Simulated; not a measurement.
ZrMo (rock salt, Fm-3m) at seven volumes, PBEsol (plane waves, PAW), scaled uniformly. One row is withheld.

```tsv
V (Å³/atom)	P (GPa)
18.127	14.25
18.725	8.82
19.323	4.10
19.920	0.00
20.518	-3.55
21.116	-6.60
21.713	?
```

Q: Fit the shown pressures and predict the withheld one.

A: P = (3/2)B₀(x^(7/2) − x^(5/2))[1 + (3/4)(B′ − 4)(x − 1)] with x = (V₀/V)^(2/3). Least squares on the six rows gives V₀ = 19.922 Å³/atom, B₀ = 127 GPa, B′ = 3.74. At V = 21.713, x = 0.9442 and P = -9.31 GPa. The run itself gave -9.23 GPa.

The start of the workflow was typed in or built on a structure type; neither database checked (COD, Materials Project) lists it. Its standing as an ambient phase is unchecked. Symmetry was held in the PBEsol relaxation. At this level the phase is mechanically unstable. The run is not spin-polarised. Its formation energy is positive at this level, so the cell may be metastable or incomplete.

Potentials: the earlier of the program's two PAW sets. The files were generated under PBE; for other functionals the program regenerates the frozen cores, and for LDA and PBEsol the local potential too.
